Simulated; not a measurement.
CrClO:
```xyz
6
Lattice="3.1832 0.0000 0.0000 0.0000 3.8511 0.0000 0.0000 0.0000 7.7571" Properties=species:S:1:pos:R:3 pbc="T T T"
Cr     0.0000     0.0000     0.8399
Cr     1.5916     1.9255     6.9172
Cl     0.0000     1.9255     5.2279
Cl     1.5916     0.0000     2.5292
O      1.5916     0.0000     7.3431
O      0.0000     1.9255     0.4140
```
The run started spin-polarised and ended ferromagnetic.

Relaxed with r²SCAN+D4. Special points in fractions of this cell's reciprocal vectors: Γ (0.000, 0.000, 0.000); X (0.500, 0.000, 0.000); S (0.500, 0.500, 0.000); Y (0.000, 0.500, 0.000); Z (0.000, 0.000, 0.500); U (0.500, 0.000, 0.500); R (0.500, 0.500, 0.500); T (0.000, 0.500, 0.500).

**Question.** List the band energies nearest the valence-band maximum at these points for r²SCAN+D4 (plane waves, PAW).

**Answer.** In eV from the valence-band maximum; about four levels below and three above (degenerate sets whole), none deeper than 8.9 eV; points with the same levels are listed once.

| k | below | above |
|---|---|---|
| Γ ↑ | -1.50 -1.19 -0.48 -0.13 | 1.79 2.20 2.49 |
| X ↑ | -1.13 -1.13 -0.81 -0.81 | 1.81 1.81 2.37 2.37 |
| S ↑ | -1.26 -1.26 -0.67 -0.67 | 2.40 2.40 3.32 3.32 |
| Y ↑ | -0.89 -0.89 -0.52 -0.52 | 2.64 2.64 2.93 2.93 |
| Z ↑ | -1.50 -1.18 -0.63 0.00 | 1.73 2.26 2.43 |
| U ↑ | -1.15 -1.15 -0.79 -0.79 | 1.74 1.74 2.50 2.50 |
| R ↑ | -1.27 -1.27 -0.72 -0.72 | 2.36 2.36 3.29 3.29 |
| T ↑ | -0.89 -0.89 -0.58 -0.58 | 2.64 2.64 2.82 2.82 |
| Γ ↓ | -2.60 -2.46 -2.37 -1.95 | 2.27 2.33 2.55 |
| X ↓ | -3.28 -3.28 -2.15 -2.15 | 2.67 2.67 3.07 3.07 |
| S ↓ | -3.57 -3.57 -2.77 -2.77 | 2.87 2.87 3.24 3.24 |
| Y ↓ | -2.94 -2.94 -2.36 -2.36 | 2.28 2.28 3.16 3.16 |
| Z ↓ | -2.67 -2.49 -2.46 -2.07 | 2.27 2.38 2.53 |
| U ↓ | -3.33 -3.33 -2.15 -2.15 | 2.70 2.70 3.09 3.09 |
| R ↓ | -3.62 -3.62 -2.68 -2.68 | 2.80 2.80 3.26 3.26 |
| T ↓ | -2.36 -2.36 -2.25 -2.25 | 2.28 2.28 3.15 3.15 |

Space group Pmmn. The first step of the workflow began from a Materials Project structure, measured or hypothetical; the Crystallography Open Database copy checked does not list it. Whether it is the stable phase at ambient conditions was not checked. The r²SCAN+D4 relaxation kept the symmetry of its start; whether a distortion lowers the energy is not shown. The final state is ferromagnetic, chosen from 4 collinear starts compared on coarse meshes (ties went to the first, and starts can fall back to one state), not a proven ground state. Other orbital occupations within this spin state were not tried. No Hubbard U is applied.

Potentials: the later of the program's two PAW sets.
